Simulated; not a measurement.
A run. Input:

Input:
```yaml
crystal:
  lattice:
    - [3.1969032687, 0.0, 0.0]
    - [-1.5984516343, 2.7685994441, 0.0]
    - [0.0, 0.0, 12.0452572085]
  atoms:
    - { symbol: Si, position: [0.3333333333, 0.6666666667, 0.75] }
    - { symbol: Si, position: [0.6666666667, 0.3333333333, 0.25] }
    - { symbol: Ta, position: [0.3333333333, 0.6666666667, 0.0952389082] }
    - { symbol: Ta, position: [0.6666666667, 0.3333333333, 0.5952389082] }
    - { symbol: Ta, position: [0.6666666667, 0.3333333333, 0.9047610918] }
    - { symbol: Ta, position: [0.3333333333, 0.6666666667, 0.4047610918] }
    - { symbol: N, position: [0.0, 0.0, 0.0] }
    - { symbol: N, position: [0.0, 0.0, 0.5] }
kpoints:
  mp_grid: { grid: [15, 15, 4] }
basis: { xc_grid: 2 }
hamiltonian:
  xc: pbesol
  pseudopotentials: { kind: paw }
scf:
  occupations: { method: gaussian, width: 0.05 }
relax:
  f_tol: 0.002
  max_steps: 60
  cell: { stress_tol: 0.015 }
output: { eigenvalues: true }
```

Output (shortened):

```
Pseudopotential: Si, paw, valence charge 4
Pseudopotential: Ta, paw, valence charge 13
Pseudopotential: N, paw, valence charge 5
Functional definition: PBEsol
Crystal: 8 atoms, lattice volume = 106.612 Å³
Basis set: ecut = 420 eV, 2105 PW (Γ), exchange–correlation on 48×48×162 points (8 copies of the dense FFT grid, shifted against one another)
Bands: 43, of which v1, the nominal top of the filled ones, is band 35 counted from 1 (34 counted from 0)
Symmetry: 24 space group operations
Space group: P63/mmc (ITA 194), of the structure as read, at distance tolerance 4.7e-5 Å
k-points: 81 of 900
SCF iter   1: F=—  HF=-41231.641666 eV  |F-HF|=—  |Δ(HF+E_count)|=         —  Δρ=1.07e-2  dr2=1.15e-1  ethr=1.77e-3  ⟨swp⟩=6.7  Hψ=14706  notcnv=0  defer=2
preconditioner: auto → Kerker (q_TF=auto, 2.544 Å⁻¹)
SCF iter   2: F=—  HF=-41231.618992 eV  |F-HF|=—  |Δ(HF+E_count)|=   2.27e-2  Δρ=4.13e-3  dr2=2.28e-2  ethr=1.64e-4  ⟨swp⟩=2.4  Hψ=6032  notcnv=0  defer=160
SCF iter   3: F=—  HF=-41231.615445 eV  |F-HF|=—  |Δ(HF+E_count)|=   3.55e-3  Δρ=1.96e-3  dr2=4.36e-3  ethr=3.25e-5  ⟨swp⟩=1.9  Hψ=3521  notcnv=0  defer=160
SCF iter   4: F=—  HF=-41231.614548 eV  |F-HF|=—  |Δ(HF+E_count)|=   8.98e-4  Δρ=2.99e-4  dr2=9.16e-5  ethr=6.22e-6  ⟨swp⟩=2.1  Hψ=4246  notcnv=0  defer=160
SCF iter   5: F=—  HF=-41231.614537 eV  |F-HF|=—  |Δ(HF+E_count)|=   1.08e-5  Δρ=4.43e-5  dr2=1.89e-6  ethr=1.31e-7  ⟨swp⟩=2.0  Hψ=4821  notcnv=0  defer=160
SCF iter   6: F=—  HF=-41231.614536 eV  |F-HF|=—  |Δ(HF+E_count)|=   2.92e-7  Δρ=7.39e-6  dr2=1.20e-7  ethr=2.70e-9  ⟨swp⟩=2.2  Hψ=5325  notcnv=0  defer=160
SCF iter   7: F=-41231.614536 eV  HF=-41231.614536 eV  |F-HF|=1.31e-9  |Δ(HF+E_count)|=   1.66e-8  Δρ=1.75e-6  dr2=3.28e-9  ethr=1.43e-10  ⟨swp⟩=10.4  Hψ=14142  notcnv=0
SCF 1 converged in 7 iterations: F = -41231.614536 eV  dr2 = 3.28e-9
relax step   1: F+E_penalty+E_count = -41231.61453637 eV  Δ(F+E_penalty+E_count) = +0.000e0 eV  max|allowed force component| = 8.105e-2 eV/Å  Δτ_max = 0.0000 Å  P = -0.106 GPa  Ω = 106.612 Å³  (7 SCF iters, dr2 threshold 1.00e-7 eV, accepted)
Crystal: 8 atoms, lattice volume = 106.626 Å³
iter 1 solved again at ethr=7.86e-6 eV; its pass at ethr=3.10e-3 eV (dr2=5.50e-3 eV) is discarded
SCF iter   1: F=—  HF=-41231.616540 eV  |F-HF|=—  |Δ(HF+E_count)|=         —  Δρ=1.13e-3  dr2=5.81e-3  ethr=7.86e-6  ⟨swp⟩=2.7  Hψ=16140  notcnv=0
preconditioner: auto → Kerker (q_TF=auto, 2.543 Å⁻¹)
SCF iter   2: F=—  HF=-41231.615868 eV  |F-HF|=—  |Δ(HF+E_count)|=   6.71e-4  Δρ=4.95e-4  dr2=1.42e-3  ethr=7.86e-6  ⟨swp⟩=1.7  Hψ=3703  notcnv=0
SCF iter   3: F=—  HF=-41231.615629 eV  |F-HF|=—  |Δ(HF+E_count)|=   2.39e-4  Δρ=2.68e-4  dr2=2.24e-4  ethr=2.03e-6  ⟨swp⟩=2.1  Hψ=4197  notcnv=0
SCF iter   4: F=—  HF=-41231.615591 eV  |F-HF|=—  |Δ(HF+E_count)|=   3.81e-5  Δρ=8.52e-5  dr2=1.31e-5  ethr=3.21e-7  ⟨swp⟩=2.0  Hψ=5005  notcnv=0
SCF iter   5: F=—  HF=-41231.615587 eV  |F-HF|=—  |Δ(HF+E_count)|=   3.73e-6  Δρ=2.20e-5  dr2=8.35e-7  ethr=1.88e-8  ⟨swp⟩=2.0  Hψ=4886  notcnv=0
SCF iter   6: F=-41231.615587 eV  HF=-41231.615587 eV  |F-HF|=5.07e-8  |Δ(HF+E_count)|=   1.28e-7  Δρ=3.93e-6  dr2=5.94e-8  ethr=5.87e-10  ⟨swp⟩=7.4  Hψ=13999  notcnv=0
SCF 2 converged in 6 iterations: F = -41231.615587 eV  dr2 = 5.94e-8
relax step   2: F+E_penalty+E_count = -41231.61558696 eV  Δ(F+E_penalty+E_count) = -1.051e-3 eV  max|allowed force component| = 3.339e-3 eV/Å  Δτ_max = 0.0041 Å  P = -0.050 GPa  Ω = 106.626 Å³  energy of the carried Pulay correction = -1.950e-5 eV  (6 SCF …
Crystal: 8 atoms, lattice volume = 106.578 Å³
iter 1 solved again at ethr=2.96e-8 eV; its pass at ethr=3.10e-3 eV (dr2=2.07e-5 eV) is discarded
SCF iter   1: F=—  HF=-41231.615660 eV  |F-HF|=—  |Δ(HF+E_count)|=         —  Δρ=9.37e-5  dr2=2.23e-5  ethr=2.96e-8  ⟨swp⟩=2.1  Hψ=16258  notcnv=0
preconditioner: auto → Kerker (q_TF=auto, 2.544 Å⁻¹)
SCF iter   2: F=—  HF=-41231.615667 eV  |F-HF|=—  |Δ(HF+E_count)|=   7.18e-6  Δρ=5.33e-5  dr2=7.76e-6  ethr=2.96e-8  ⟨swp⟩=1.2  Hψ=3503  notcnv=0
SCF iter   3: F=—  HF=-41231.615659 eV  |F-HF|=—  |Δ(HF+E_count)|=   8.37e-6  Δρ=1.22e-5  dr2=2.31e-7  ethr=1.11e-8  ⟨swp⟩=2.3  Hψ=4874  notcnv=0
SCF iter   4: F=—  HF=-41231.615659 eV  |F-HF|=—  |Δ(HF+E_count)|=   6.80e-8  Δρ=4.73e-6  dr2=3.87e-8  ethr=3.30e-10  ⟨swp⟩=2.0  Hψ=5029  notcnv=0
SCF iter   5: F=-41231.615659 eV  HF=-41231.615659 eV  |F-HF|=1.24e-9  |Δ(HF+E_count)|=   7.33e-9  Δρ=1.38e-6  dr2=2.09e-9  ethr=1.51e-11  ⟨swp⟩=5.2  Hψ=11531  notcnv=0
SCF 3 converged in 5 iterations: F = -41231.615659 eV  dr2 = 2.09e-9
relax step   3: F+E_penalty+E_count = -41231.61565883 eV  Δ(F+E_penalty+E_count) = -7.187e-5 eV  max|allowed force component| = 3.001e-3 eV/Å  Δτ_max = 0.0004 Å  P = +0.040 GPa  Ω = 106.578 Å³  energy of the carried Pulay correction = +4.875e-5 eV  (5 SCF …
Crystal: 8 atoms, lattice volume = 106.599 Å³
iter 1 solved again at ethr=7.27e-9 eV; its pass at ethr=3.10e-3 eV (dr2=5.09e-6 eV) is discarded
SCF iter   1: F=—  HF=-41231.615633 eV  |F-HF|=—  |Δ(HF+E_count)|=         —  Δρ=4.30e-5  dr2=5.41e-6  ethr=7.27e-9  ⟨swp⟩=2.0  Hψ=16240  notcnv=0
preconditioner: auto → Kerker (q_TF=auto, 2.544 Å⁻¹)
SCF iter   2: F=—  HF=-41231.615634 eV  |F-HF|=—  |Δ(HF+E_count)|=   1.56e-6  Δρ=2.43e-5  dr2=1.82e-6  ethr=7.27e-9  ⟨swp⟩=1.2  Hψ=3498  notcnv=0
SCF iter   3: F=—  HF=-41231.615634 eV  |F-HF|=—  |Δ(HF+E_count)|=   4.74e-7  Δρ=4.33e-6  dr2=4.91e-8  ethr=2.60e-9  ⟨swp⟩=2.3  Hψ=4699  notcnv=0
SCF iter   4: F=-41231.615634 eV  HF=-41231.615634 eV  |F-HF|=2.34e-9  |Δ(HF+E_count)|=   1.49e-8  Δρ=1.62e-6  dr2=3.02e-9  ethr=9.09e-12  ⟨swp⟩=5.1  Hψ=12826  notcnv=0
SCF 4 converged in 4 iterations: F = -41231.615634 eV  dr2 = 3.02e-9
relax step   4: F+E_penalty+E_count = -41231.61563381 eV  Δ(F+E_penalty+E_count) = +2.502e-5 eV  max|allowed force component| = 1.316e-4 eV/Å  Δτ_max = 0.0002 Å  P =  0.000 GPa  Ω = 106.599 Å³  energy of the carried Pulay correction = +1.839e-5 eV  (4 SCF …
Crystal: 8 atoms, lattice volume = 106.599 Å³
iter 1 solved again at ethr=6.82e-8 eV; its pass at ethr=3.10e-3 eV (dr2=4.77e-5 eV) is discarded
SCF iter   1: F=—  HF=-41231.615641 eV  |F-HF|=—  |Δ(HF+E_count)|=         —  Δρ=1.13e-5  dr2=1.61e-8  ethr=6.82e-8  ⟨swp⟩=4.0  Hψ=24145  notcnv=0
preconditioner: auto → Kerker (q_TF=auto, 2.544 Å⁻¹)
SCF iter   2: F=—  HF=-41231.615642 eV  |F-HF|=—  |Δ(HF+E_count)|=   1.03e-6  Δρ=5.97e-6  dr2=3.99e-9  ethr=2.30e-11  ⟨swp⟩=2.9  Hψ=6821  notcnv=0
SCF iter   3: F=—  HF=-41231.615642 eV  |F-HF|=—  |Δ(HF+E_count)|=   9.84e-9  Δρ=1.32e-6  dr2=7.62e-10  ethr=5.71e-12  ⟨swp⟩=2.0  Hψ=4455  notcnv=0
SCF iter   4: F=—  HF=-41231.615642 eV  |F-HF|=—  |Δ(HF+E_count)|=  2.98e-10  Δρ=1.54e-7  dr2=3.84e-11  ethr=1.09e-12  ⟨swp⟩=2.0  Hψ=4733  notcnv=0
SCF iter   5: F=-41231.615642 eV  HF=-41231.615642 eV  |F-HF|=2.18e-11  |Δ(HF+E_count)|=  7.28e-12  Δρ=4.90e-8  dr2=3.87e-12  ethr=1.00e-12  ⟨swp⟩=8.0  Hψ=15923  notcnv=0
SCF 5 converged in 5 iterations: F = -41231.615642 eV  dr2 = 3.87e-12
relax step   5: F+E_penalty+E_count = -41231.61564187 eV  Δ(F+E_penalty+E_count) = -8.055e-6 eV  max|allowed force component| = 1.362e-4 eV/Å  Δτ_max = 0.0000 Å  P =  0.000 GPa  Ω = 106.599 Å³  stress off target by 5.59e-3 GPa  SCF on the basis re-selected at …
basis re-selected at this cell: Δ(F+E_penalty+E_count) = -8.055e-6 eV, ΔP =  0.000 GPa vs the last step
the relaxation is at rest under the 24 symmetry operations that the run kept from its start: a minimum is not shown …
SCF converged after 5 iterations
Stability not checked: this state was not tested for a lower state beside it, because too few of the mixer's solves of this state at the end of the SCF gave a …
Free energy (F): -41231.615642 eV
Harris-Foulkes:  -41231.615642 eV  (|F-HF|=2.18e-11)
Internal energy: -41231.611673 eV  (E = F + TS)
E sigma→0 (E₀):  -41231.613657 eV
Entropy (-TS):   -0.003969 eV (-0.496 meV/atom)
Fermi energy:    17.910791 eV
--- Per-component energies (eV) ---
  E_band       = -378.082279
  E_kinetic    = 1822.455317
  E_local      = -3564.488173  (includes V_loc(G=0)·N_el)
  E_nonlocal   = 213.670872
  E_hartree    = 1364.086905
  E_xc         = -1103.541276
  E_vxc        = -1070.328148  (∫ρ·V_xc dr)
  E_paw        = -34335.227354  (= ΣΔE_a)
  E_vpaw       = -507.566687  (= ΣTr[D̂ρ^β])
  E_aug_tail   = 0.000762  (compensation charges beyond the density's cutoff)
  E_ewald      = -5629.542630
  E_core_change = 0.973905  (= ΣΔE_core)
  E_smearing   = -0.003969  (= −TS)
  E_closure    = 0.000000  (closes the sum)
  Σ components = -41231.615642   (vs F -41231.615642, Δ=0.00e0)
  [band-id]    e_kinetic+e_local+e_nonlocal+2·e_hartree+e_vxc+e_vpaw+e_augmentation_tail = -378.082248   (vs E_band -378.082279, Δ=3.16e-5)
--- Forces (eV/Å), atoms counted from 1 ---
  atom   1  Si     0.00000000     0.00000000     0.00000000
  atom   2  Si     0.00000000     0.00000000     0.00000000
  atom   3  Ta     0.00000000     0.00000000     0.00013623
  atom   4  Ta     0.00000000     0.00000000     0.00013623
  atom   5  Ta     0.00000000     0.00000000    -0.00013623
  atom   6  Ta     0.00000000     0.00000000    -0.00013623
  atom   7  N      0.00000000     0.00000000     0.00000000
  atom   8  N      0.00000000     0.00000000     0.00000000
  max |Σ_I F_I| component: 5.55e-17 eV/Å
--- Stress (GPa, compression-positive) ---
       -0.003111       0.000000       0.000000
        0.000000      -0.003111       0.000000
        0.000000       0.000000       0.005594
  P = ⅓ Tr σ = -0.0002 GPa (-0.002 kbar)
--- Band table (eV; the first three rows and the last of 81) ---
  k-point 0: bands = ["-50.6717", "-50.6710", "-50.6125", "-50.6118", "-17.6725", "-17.6382", "-17.0911", "-17.0911", "-17.0891", "-17.0891", "-17.0275", "-16.9937", "-16.9937", "-16.9916", "-16.9916", "-16.9886", "0.4585", "0.5331", "6.7275", "7.4321", …
  k-point 1: bands = ["-50.6716", "-50.6711", "-50.6124", "-50.6119", "-17.6677", "-17.6435", "-17.0908", "-17.0908", "-17.0894", "-17.0894", "-17.0215", "-16.9941", "-16.9934", "-16.9934", "-16.9919", "-16.9919", "0.4693", "0.5220", "6.8026", "7.2801", …
  k-point 2: bands = ["-50.6713", "-50.6713", "-50.6122", "-50.6122", "-17.6559", "-17.6559", "-17.0901", "-17.0901", "-17.0901", "-17.0901", "-17.0076", "-17.0076", "-16.9927", "-16.9927", "-16.9927", "-16.9927", "0.4954", "0.4954", "7.0095", "7.0095", …
  k-point 80: bands = ["-50.6122", "-50.6122", "-50.6116", "-50.6116", "-17.5607", "-17.5607", "-17.5167", "-17.5167", "-17.5102", "-17.5102", "-17.2574", "-17.2574", "-17.0863", "-17.0863", "-17.0683", "-17.0683", "1.2782", "1.2782", "10.0150", "10.0150", …
--- Relaxed structure (4 steps of the walk, 4 accepted, 1 SCFs on fresh bases) ---
  F+E_penalty+E_count = -41231.61564187 eV   max|allowed force component| = 1.362e-4 eV/Å   (the final SCF, on the basis selected at the relaxed cell)
  cell:  # Å, volume = 106.5990 Å³
    - [3.1923340634186075, -2.8826149534644265e-11, 0.0]
    - [-1.5961670316843395, 2.7646423963013307, 0.0]
    - [0.0, 0.0, 12.078301405539053]
  atoms:
    - { symbol: Si, position: [0.3333333333333333, 0.6666666666666666, 0.7499999999999999] }
    - { symbol: Si, position: [0.6666666666666667, 0.33333333333333337, 0.25] }
    - { symbol: Ta, position: [0.3333333333333333, 0.6666666666666666, 0.09491684054522186] }
    - { symbol: Ta, position: [0.6666666666666667, 0.33333333333333337, 0.594916840545222] }
    - { symbol: Ta, position: [0.6666666666666667, 0.33333333333333337, 0.9050831594547781] }
    - { symbol: Ta, position: [0.3333333333333333, 0.6666666666666666, 0.405083159454778] }
    - { symbol: N, position: [0.0, 0.0, 0.0] }
    - { symbol: N, position: [0.0, 0.0, 0.5] }
```

Cost: about 2.5 core-minutes (a rough figure) on shared cores.

Space group P6_3/mmc. The start of the workflow was typed in or built on a structure type; neither database checked (COD, Materials Project) lists it. Its standing as an ambient phase is unchecked. Symmetry was held in the PBEsol relaxation; its stability against distortions is not shown here. No spin polarisation was allowed. Spin–orbit coupling is left out wherever it is not named.

Potentials: the later of the program's two PAW sets.

The program is a plane-wave DFT code.
